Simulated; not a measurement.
An input:

Input:
```yaml
crystal:
  lattice:
    - [2.0718640372, 1.1961912596, 9.4658979272]
    - [-2.0718640372, 1.1961912596, 9.4658979272]
    - [0.0, -2.3923825192, 9.4658979272]
  atoms:
    - { symbol: Bi, position: [0.4009509747, 0.4009509747, 0.4009509747] }
    - { symbol: Bi, position: [0.5990490253, 0.5990490253, 0.5990490253] }
    - { symbol: Se, position: [0.0, 0.0, 0.0] }
    - { symbol: Se, position: [0.2103108374, 0.2103108374, 0.2103108374] }
    - { symbol: Se, position: [0.7896891626, 0.7896891626, 0.7896891626] }
kpoints:
  mp_grid: { grid: [8, 8, 8] }
basis: { xc_grid: 2 }
hamiltonian:
  xc: pbe
  dispersion: d3bj
  pseudopotentials: { paw: { folder: ./paw }, kind: paw }
scf:
  occupations: { method: gaussian, width: 0.01 }
relax:
  f_tol: 0.01
  max_steps: 60
  cell: { stress_tol: 0.008 }
output: { eigenvalues: true }
```

Q: How many symmetry operations and irreducible k-points will the run report?

A: 12 operations, 65 of 512 k-points.

Q: With a cutoff of 420 eV, how many plane waves at Γ?

A: 2713.

It took about 2.4 core-minutes (a rough figure) on shared server cores.

Space group R-3m. Symmetry was held in the PBE+D3(BJ) relaxation. Spin–orbit coupling is left out wherever it is not named.

Potentials: the earlier of the program's two PAW sets.

The program is a plane-wave DFT code.
